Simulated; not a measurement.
InN (wurtzite), relaxed with PBE (plane waves, PAW): a = 3.5806 Å, b = 3.5806 Å, c = 5.7878 Å, α = 90.00°, β = 90.00°, γ = 120.00°.

| Quantity | Value |
|---|---|
| ΔH_f (eV/atom) | 0.13 |
| B₀ by P(V) fit (GPa) | 121 |
| K_Hill (GPa) | 122 |
| G_Hill (GPa) | 53.4 |
| Θ_D (K) | 374 |

The same phase is relaxed and computed with PBEsol in the same code. What are the cell and these values now?

a = b = 3.537 Å, c = 5.713 Å, α = β = 90.00°, γ = 120.00°.

- ΔH_f (eV/atom): 0.01
- B₀ by P(V) fit (GPa): 135
- K_Hill (GPa): 136
- G_Hill (GPa): 54.2
- Θ_D (K): 375

All cells were relaxed under the symmetry of their starts (and spin orders); stability against distortions was not tested throughout. Spin–orbit coupling is left out wherever it is not named.

Potentials: the later of the program's two PAW sets.

The program is a plane-wave DFT code.

Formation energies count from the lowest solids of the elements computed at the same level, not from gases.
